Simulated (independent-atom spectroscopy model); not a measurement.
**Angle-resolved photoemission from 1.9 nm GaP on Si**

Model calculation of the angle-resolved photoelectron peak ratio of a uniform film on a substrate, with effective attenuation lengths from TPP-2M inelastic mean free paths (nominal band gaps) corrected for elastic scattering by the single-scattering albedo, Dirac-Hartree-Slater cross sections, magic-angle geometry in the dipole approximation. Angles are from the surface normal. Film GaP (3.81 g/cm³) on Si (2.33 g/cm³), photon energy 1486.7 eV, peaks Ga 2p3/2 (film) and Si 2s (substrate).

Attenuation lengths: 0.882 nm for the film peak in the film, 2.52 nm for the substrate peak in the film and 2.75 nm in the substrate.

The ratio is R = R∞·[1 − exp(−d/(L_f cos θ))]/exp(−d/(L_s cos θ)), with L_f and L_s the first two lengths and R∞ = 3.261 the ratio of the bulk signals, which holds the third.

```tsv
emission angle (°)	film/substrate ratio
0	6.13
10	6.22
20	6.54
30	7.14
40	8.20
45	9.02
50	10.2
55	11.9
```
